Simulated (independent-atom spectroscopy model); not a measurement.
# X-ray reflectivity of La / Al₂O₃

Simulated: specular X-ray reflectivity by Parratt recursion with Névot-Croce roughness and Henke factors; no beam divergence or background; θ is the grazing angle of incidence, not 2θ. Photon energy 10000 eV; layers from the top.

| layer | density (g/cm³) | thickness (nm) | roughness of its top (nm) |
| --- | --- | --- | --- |
| La | 5.63 | 2.21 | 0.36 |
| Al₂O₃ | 3.95 | substrate | 0.49 |

```
θ (°)  log₁₀ R
  0.1    -0.03
 0.15    -0.05
  0.2    -0.08
 0.25    -0.78
  0.3    -1.36
 0.35    -1.71
  0.4    -1.98
 0.45    -2.19
  0.5    -2.37
 0.55    -2.52
  0.6    -2.67
 0.65    -2.80
  0.7    -2.92
 0.75    -3.04
  0.8    -3.16
 0.85    -3.27
  0.9    -3.39
 0.95    -3.50
    1    -3.61
 1.05    -3.72
  1.1    -3.84
 1.15    -3.95
  1.2    -4.06
 1.25    -4.18
  1.3    -4.29
 1.35    -4.41
  1.4    -4.52
 1.45    -4.63
  1.5    -4.74
 1.55    -4.84
  1.6    -4.94
 1.65    -5.03
  1.7    -5.12
 1.75    -5.20
  1.8    -5.28
 1.85    -5.35
  1.9    -5.42
 1.95    -5.48
    2    -5.54
 2.05    -5.61
```

The reflectivity stays below one half from 0.25° on. Away from its ends the grid shows no minima deeper than 0.02 in log₁₀ R, and log₁₀ R is -5.6 at 2.05°.
